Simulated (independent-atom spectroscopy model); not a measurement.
Photoelectron survey of Sr₂CuBr₂O₂

Material: Sr₂CuBr₂O₂, density 5.24 g/cm³ (from a cell in the Crystallography Open Database). Simulated survey. Each area is atoms × Dirac-Hartree-Slater cross section × dipole angular factor (unpolarised light) × TPP-2M mean free path, with flat transmission and tabulated elemental binding energies, so there are no chemical shifts. The TPP-2M gap parameter is set to 0, which shortens the paths if the solid is an insulator. At this photon energy non-dipole terms are ignored and TPP-2M is extrapolated. Listed are full shells bound by more than 14 eV, with kinetic energy above 150 eV and area above 1 % of the strongest (a doublet is listed only if both partners pass the cuts on binding and kinetic energy, and then whole if its stronger partner passes 1 %); Auger lines and the 2s levels of N, O and F are left out, and shallow levels are bands in real solids.

Conditions: photon energy 5414.7 eV, 90° between source and analyser.

Peaks as binding energy (eV) (assignment, relative intensity): 20.1 (Sr 4p3/2, 2.2), 21.6 (Sr 4p1/2, 1.2), 27.0 (Br 4s, 1.7), 38.9 (Sr 4s, 2.8), 69.0 (Br 3d5/2, 1.4), 70.0 (Br 3d3/2, 0.99), 75.1 (Cu 3p3/2, 2.3), 77.3 (Cu 3p1/2, 1.2), 122.5 (Cu 3s, 3.9), 134.2 (Sr 3d5/2, 2.8), 136.0 (Sr 3d3/2, 2.0), 182.0 (Br 3p3/2, 12.4), 189.0 (Br 3p1/2, 6.7), 257.0 (Br 3s, 14.2), 270.0 (Sr 3p3/2, 18.5), 280.3 (Sr 3p1/2, 10.1), 358.7 (Sr 3s, 18.1), 532.0 (O 1s, 7.7), 932.7 (Cu 2p3/2, 16.6), 952.3 (Cu 2p1/2, 8.9), 1096.7 (Cu 2s, 22.9), 1550.0 (Br 2p3/2, 74.4), 1596.0 (Br 2p1/2, 40.0), 1782.0 (Br 2s, 65.0), 1940.0 (Sr 2p3/2, 100.0), 2007.0 (Sr 2p1/2, 53.7), 2216.0 (Sr 2s, 71.2).

Question: How do the shares of the listed intensity compare with the atomic fractions?

Answer: Sr: 50.2 % of the intensity, 28.6 % of the atoms; Br: 38.5 % of the intensity, 28.6 % of the atoms; Cu: 9.9 % of the intensity, 14.3 % of the atoms; O: 1.4 % of the intensity, 28.6 % of the atoms. Subshell cross sections and mean free paths differ from peak to peak.
